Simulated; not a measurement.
TaAgO3 (space group R-3c): frozen-phonon scan

TaAgO$_{3}$ (space group R-3c)

```xyz
10
Lattice="2.7064 1.5626 4.5726 -2.7064 1.5626 4.5726 0.0000 -3.1251 4.5726" Properties=species:S:1:pos:R:3 pbc="T T T"
Ta     0.0000     0.0000     6.8589
Ta     0.0000     0.0000     0.0000
O      0.4036    -1.5626     5.7157
O      1.1514     1.1308     5.7157
O     -1.5550     0.4317     5.7157
O     -1.1514    -1.1308     8.0020
O     -0.4036     1.5626     8.0020
O      1.5550    -0.4317     8.0020
Ag     0.0000     0.0000    10.2883
Ag     0.0000     0.0000     3.4294
```

A phonon eigenvector at Γ is frozen into this cell: atom i moves by Q times the vector below, so Q is the largest atomic displacement, in Å. The cell is held. It is one choice among 2 degenerate patterns.

```
atom       x       y       z
----  ------  ------  ------
Ta1    0.093  -0.371   0.000
Ta2    0.093   0.371   0.000
O3     1.000   0.000   0.000
O4     0.045  -0.551  -0.792
O5     0.045   0.551   0.792
O6     0.045  -0.551  -0.792
O7     1.000   0.000   0.000
O8     0.045   0.551   0.792
Ag9   -0.318   0.000   0.000
Ag10  -0.318   0.000   0.000
```

These are LDA (plane waves to 420 eV, PAW, scalar-relativistic) values and carry that method's errors. k mesh 8×8×8 (Γ-centred), Fermi-Dirac smearing 0.05 eV. E stands for the smeared free energy. Spin-orbit coupling is left out, though Ta is heavy. TaAgO3 is run without spin polarisation. TaAgO3 was relaxed with its symmetry unable to fall. The relaxation of TaAgO3 began in R3c and ended in this group. The zero of ΔE is the undisplaced structure.

```
Q (Å)   ΔE (meV/cell)  −dE/dQ from forces (eV/Å)
------  -------------  -------------------------
-0.100          128.0                      2.650
-0.083           87.9                      2.163
-0.067           55.8                      1.700
-0.050           31.1                      1.257
-0.033           13.8                      0.829
-0.017            3.4                      0.412
0.000             0.0                      0.000
0.017             3.4                     -0.412
0.033            13.8                     -0.829
0.050            31.1                     -1.257
0.067            55.8                     -1.700
0.083            87.9                     -2.163
0.100           128.0                     -2.650
```

Summary:

```
Property                                                                                                             Result
-----------------------------------------------------------  --------------------------------------------------------------
Energy at Q = 0.100 Å                                                                                        128.0 meV/cell
Space group of the distorted cell                                                             C2 (No. 5), lowered from R-3c
Symmetry of the curve                                                                         even: the same for both signs
Shape of the curve                                           a single well with its minimum at or next to zero displacement
Harmonic wavenumber from the curvature (finite differences)                                                        201 cm⁻¹
Wavenumber by perturbation theory (DFPT, on another k mesh)                                                        201 cm⁻¹
```

(A displaced cell: forces are minus the slopes of the energy, force constants its curvatures, and phonons follow from these.)
